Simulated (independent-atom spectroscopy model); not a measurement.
## X-ray reflectivity of SnO₂ / MoSe₂ / GaAs

Model calculation of the specular X-ray reflectivity by Parratt recursion with Névot-Croce roughness and Henke factors; no beam divergence or background; θ is the grazing angle of incidence, not 2θ. Photon energy 8047.8 eV; layers from the top.

```
layer  density (g/cm³)  thickness (nm)  roughness of its top (nm)
 SnO₂             6.18            2.03                        0.4
MoSe₂             6.76            20.2                       0.68
 GaAs             5.32       substrate                       0.99
```

```csv
θ (°),log₁₀ R
0.09,-0.02
0.13,-0.02
0.17,-0.03
0.21,-0.04
0.25,-0.06
0.29,-0.08
0.33,-0.16
0.37,-0.55
0.41,-1.26
0.45,-1.23
0.49,-1.56
0.53,-2.00
0.57,-1.96
0.61,-2.00
0.65,-2.28
0.69,-2.59
0.73,-2.57
0.77,-2.55
0.81,-2.71
0.85,-2.98
0.89,-3.06
0.93,-3.01
0.97,-3.06
1.01,-3.25
1.05,-3.41
1.09,-3.41
1.13,-3.41
1.17,-3.49
1.21,-3.64
1.25,-3.73
1.29,-3.74
1.33,-3.76
1.37,-3.85
1.41,-3.96
1.45,-4.03
1.49,-4.05
1.53,-4.09
1.57,-4.17
1.61,-4.26
1.65,-4.31
1.69,-4.35
1.73,-4.40
1.77,-4.47
1.81,-4.55
1.85,-4.60
1.89,-4.64
1.93,-4.70
1.97,-4.77
2.01,-4.83
2.05,-4.89
```

The reflectivity stays below one half from 0.37° on. Away from its ends the grid shows 4 minima deeper than 0.02 in log₁₀ R, and log₁₀ R is -4.9 at 2.05°.
